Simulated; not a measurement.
# What DFT gives for FePSe3

```xyz
10
Lattice="6.0163 0.0162 -0.0162 -2.9941 5.2353 -0.0255 -3.0206 1.6988 6.5957" Properties=species:S:1:pos:R:3 pbc="T T T"
P     0.0284    3.3869    4.4057
Fe    2.9371    1.6522    3.2697
Fe   -3.0549    5.2440    3.2904
Se    1.0293    1.5713    4.8302
Se    1.1352    5.2596    4.6461
Se   -2.1567    3.5268    4.8266
P     0.1288    3.4968    2.3020
Se   -0.9111    5.1936    1.5613
Se   -0.9951    1.7552    1.5730
Se    2.0107    3.6108    1.5545
```

The numbers come from plane-wave PAW DFT: PBE, no spin polarisation, 420 eV, 4×4×3 (shifted by 0.5, 0.5, 0.5 steps) k points, fermi-dirac occupations (width 0.1 eV). Nothing was relaxed.

(1) Where is the largest force?

(2) Is it stable against the elements?

(3) Is there a gap?

(4) What does the stress say?

Origin: a strained cell with displaced atoms, so it need not be a known compound. Caveats: no spin polarisation, so a magnetic state may lie lower; the k mesh is coarse if the cell is a metal; atoms or cell far from equilibrium; the gap is not wide against the smearing.

Results:

(1) The largest is on Se10: 3.93 eV/Å, components (3.90, -0.47, -0.07). It makes 157° with the line to a nearest neighbour, P7 at 2.03 Å, pointing away from it.

(2) 0.07 eV an atom against the elements' usual phases (free molecules for gases, crystals otherwise, with no correction for O₂ or N₂), so at this geometry it isn't bound against them. Relaxing would lower it.

(3) Counting bands on this mesh leaves a gap of 0.21 eV, but it is narrow, so a finer mesh and a narrower smearing would have to settle it.

(4) The pressure is 4.7 GPa (compression positive), so with the atoms held at these fractions the cell would first expand; the forces are large, so a full relaxation may end otherwise. The principal stresses -0.9, 6.1, 9.0 GPa differ, so its shape would change too.

The run behind this (10 atoms in its input) took 60 s on 2 threads (processor not recorded). Command: `dft run input.yaml --threads 2 --pin off --max-ram 2560MiB --backend cpu --events-out ev --progress --plain --runs-dir out`. The program was a development build.
